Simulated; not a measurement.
ZnF₂:
```
ZnF2
1.0
    4.80081     0.00000     0.00000
    0.00000     4.80081     0.00000
    0.00000     0.00000     3.17521
Zn F
2 4
Direct
  0.00000   0.00000   0.00000
  0.50000   0.50000   0.50000
  0.30437   0.30437   0.00000
  0.19563   0.80437   0.50000
  0.69563   0.69563   0.00000
  0.80437   0.19563   0.50000
```

Relaxed with PBE. Special points in fractions of this cell's reciprocal vectors: Γ (0.000, 0.000, 0.000); X (0.000, 0.500, 0.000); M (0.500, 0.500, 0.000); Z (0.000, 0.000, 0.500); R (0.000, 0.500, 0.500); A (0.500, 0.500, 0.500).

Task: List the band energies nearest the valence-band maximum at these points for the unnamed program at the PBE level (PAW).

Result: In eV from the valence-band maximum; about four levels below and three above (degenerate sets whole), none deeper than 8.9 eV; points with the same levels are listed once.

```
k                    below                  above
-  -----------------------  ---------------------
Γ  -0.86 -0.23 -0.23 -0.01    3.52 9.09 9.73 9.73
X  -0.55 -0.55 -0.30 -0.30  6.03 6.03 10.59 10.59
M  -1.02 -1.02 -0.25 -0.25    6.86 6.86 9.22 9.22
Z  -1.12 -1.12 -1.09 -1.09  8.11 8.11 11.80 11.80
R    -1.10 -1.10 0.00 0.00  8.56 8.56 10.34 10.34
A  -1.08 -1.08 -0.75 -0.75  7.95 7.95 11.52 11.52
```

Space group P4_2/mnm (rutile). The PBE relaxation kept the symmetry of its start.

Potentials: the later of the program's two PAW sets.
